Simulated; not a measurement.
TaTe (CsCl type, space group No. 221), a = b = c = 3.377 Å, α = β = γ = 90.00°.

Relaxed with PBEsol.

### Question
Decompose the optical modes at the zone centre into irreducible representations, and say which are infrared and Raman allowed.

### Answer
Point group m-3m: Γ_opt = T1u. Infrared: T1u. Raman: none.

### Question
Assign frequencies (DFPT, DFT-PBEsol with PAW potentials).

### Answer
T1u 133 cm⁻¹.

Space group Pm-3m (CsCl type). The start of the workflow was typed in or built on a structure type; neither database checked (COD, Materials Project) lists it. Its standing as an ambient phase is unchecked. The cell was relaxed with PBEsol under the symmetry of its start; of distortions, only those at the zone centre were tested. No spin polarisation was allowed. With an odd number of electrons in the cell and no spin polarisation, the count alone makes it a metal. As this level gives no gap, phonon frequencies hold no LO–TO term and depend on the k-mesh and smearing (Fermi–Dirac, 0.1 eV here). Scalar-relativistic: spin–orbit coupling is off unless named, which matters more the heavier the elements.

Potentials: the earlier of the program's two PAW sets. The files were generated under PBE; for other functionals the program regenerates the frozen cores, and for LDA and PBEsol the local potential too.
